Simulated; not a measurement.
Relaxed-ion elastic tensor of Mo3Ir (Cu3Au type, Pm-3m) in GPa (Voigt order), DFT-PBEsol with PAW potentials; density 13.30 g/cm³, 14.99 Å³ per atom.

```json
[
 {"": "1", "1": "392", "2": "253", "3": "253", "4": "0.0", "5": "0.0", "6": "0.0"},
 {"": "2", "1": "253", "2": "392", "3": "253", "4": "0.0", "5": "0.0", "6": "0.0"},
 {"": "3", "1": "253", "2": "253", "3": "392", "4": "0.0", "5": "0.0", "6": "0.0"},
 {"": "4", "1": "0.0", "2": "0.0", "3": "0.0", "4": "156", "5": "0.0", "6": "0.0"},
 {"": "5", "1": "0.0", "2": "0.0", "3": "0.0", "4": "0.0", "5": "156", "6": "0.0"},
 {"": "6", "1": "0.0", "2": "0.0", "3": "0.0", "4": "0.0", "5": "0.0", "6": "156"}
]
```

**Question.** Is the crystal mechanically stable?

**Answer.** Yes: the smallest eigenvalue of C is 139 GPa.

**Question.** Work out the Voigt, Reuss and Hill averages.

**Answer.** K_V = 300, K_R = 300, K_H = 300; G_V = 122, G_R = 104, G_H = 113 GPa.

**Question.** Give Young's modulus, Poisson's ratio, Pugh's ratio and the universal anisotropy index.

**Answer.** E = 9KG/(3K + G) = 301 GPa; ν = 0.33; K/G = 2.65 (ductile by the Pugh limit of 1.75); A_U = 5G_V/G_R + K_V/K_R − 6 = 0.83.

**Question.** Estimate the sound speeds and the Debye temperature.

**Answer.** v_l = √((K + 4G/3)/ρ) = 5820 m/s, v_t = √(G/ρ) = 2920 m/s, mean 3270 m/s; Θ = (h/k)(3n/4πV)^(1/3) v_m = 395 K.

**Question.** Give the Zener ratio and Young's modulus along [100], [110] and [111].

**Answer.** A = 2C44/(C11 − C12) = 2.25; 1/E = S11 − 2(S11 − S12 − S44/2)Γ with Γ = 0, 1/4, 1/3 gives 194, 316, 400 GPa.

A made-up cell: these elements were put on the sites of a structure type; neither database checked (COD, Materials Project) lists it. Whether it is the stable phase at ambient conditions was not checked. Symmetry was held in the PBEsol relaxation; of distortions, only those at the zone centre were tested. No spin polarisation was allowed. As this level gives no gap, shear constants depend on the k-mesh and smearing (Fermi–Dirac, 0.1 eV here). Scalar-relativistic: spin–orbit coupling is off unless named, which matters more the heavier the elements.

Potentials: the earlier of the program's two PAW sets. The files were generated under PBE; for other functionals the program regenerates the frozen cores, and for LDA and PBEsol the local potential too.
